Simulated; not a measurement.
TiPbO3:
```yaml
crystal:
  lattice:
    - [3.88392, 0.00000, 0.00000]
    - [0.00000, 3.88392, 0.00000]
    - [0.00000, 0.00000, 3.88392]
  atoms:
    - { symbol: Pb, position: [0.00000, 0.00000, 0.00000] }
    - { symbol: Ti, position: [0.50000, 0.50000, 0.50000] }
    - { symbol: O, position: [0.00000, 0.50000, 0.50000] }
    - { symbol: O, position: [0.50000, 0.50000, 0.00000] }
    - { symbol: O, position: [0.50000, 0.00000, 0.50000] }
```

Relaxed with LDA.

### Question
Decompose the optical modes at the zone centre into irreducible representations, and say which are infrared and Raman allowed.

### Answer
Point group m-3m: Γ_opt = 3T1u + T2u. Infrared: T1u. Raman: none.

### Question
Assign frequencies (DFPT, the unnamed program at the LDA level (PAW); without the LO–TO term).

### Answer
T1u 144i, T1u 120, T2u 227, T1u 505 cm⁻¹.

Space group Pm-3m (cubic perovskite). This is a known high-temperature phase of the composition, computed here at zero pressure and temperature. The cell was relaxed with LDA under the symmetry of its start. At this level the phase is dynamically unstable (imaginary phonons). The run is not spin-polarised. Scalar-relativistic: spin–orbit coupling is off unless named, which matters more the heavier the elements.

Potentials: the later of the program's two PAW sets.
